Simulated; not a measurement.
CuRhO$_{2}$:
```
CELL_PARAMETERS angstrom
      1.56120     0.90136     5.70499
     -1.56120     0.90136     5.70499
      0.00000    -1.80272     5.70499
ATOMIC_POSITIONS crystal
  Cu 0.00000 0.00000 0.00000
  Rh 0.50000 0.50000 0.50000
  O  0.89213 0.89213 0.89213
  O  0.10787 0.10787 0.10787
```

Relaxed with PBE. Special points in fractions of this cell's reciprocal vectors: Γ (0.000, 0.000, 0.000); T (0.500, 0.500, 0.500); H2 (0.817, 0.183, 0.500); H0 (0.500, -0.183, 0.183); L (0.500, 0.000, 0.000); S0 (0.342, -0.342, 0.000); S2 (0.658, 0.000, 0.342); F (0.500, 0.000, 0.500).

Question: List the band energies nearest the valence-band maximum at these points for DFT-PBE with PAW potentials.

Answer: In eV from the valence-band maximum; about four levels below and three above (degenerate sets whole), none deeper than 8.9 eV; points with the same levels are listed once.

```json
[
 {"k": "Γ", "below": "-1.86 -1.86 -1.51 -1.51 -0.68", "above": "2.05 2.79 2.79"},
 {"k": "T", "below": "-1.68 -1.68 -1.09 -1.09 -0.24", "above": "2.51 2.51 3.21"},
 {"k": "H2", "below": "-1.26 -1.25 -0.50 -0.01", "above": "1.85 1.90 4.54"},
 {"k": "L", "below": "-1.33 -0.85 -0.60 -0.58", "above": "1.81 2.40 3.16"},
 {"k": "S0", "below": "-1.29 -1.23 -0.47 -0.02", "above": "1.82 1.91 4.81"},
 {"k": "F", "below": "-1.32 -0.84 -0.78 -0.24", "above": "1.61 2.67 2.96"}
]
```

Space group R-3m. The first step of the workflow began from a Materials Project structure, measured or hypothetical; the Crystallography Open Database files this formula in space group No. 166, but the cells were not matched. Its standing as an ambient phase is unchecked. The cell was relaxed with PBE under the symmetry of its start; whether a distortion lowers the energy is not shown. No spin polarisation was allowed. No Hubbard U is applied. Spin–orbit coupling is left out wherever it is not named.

Potentials: the later of the program's two PAW sets.
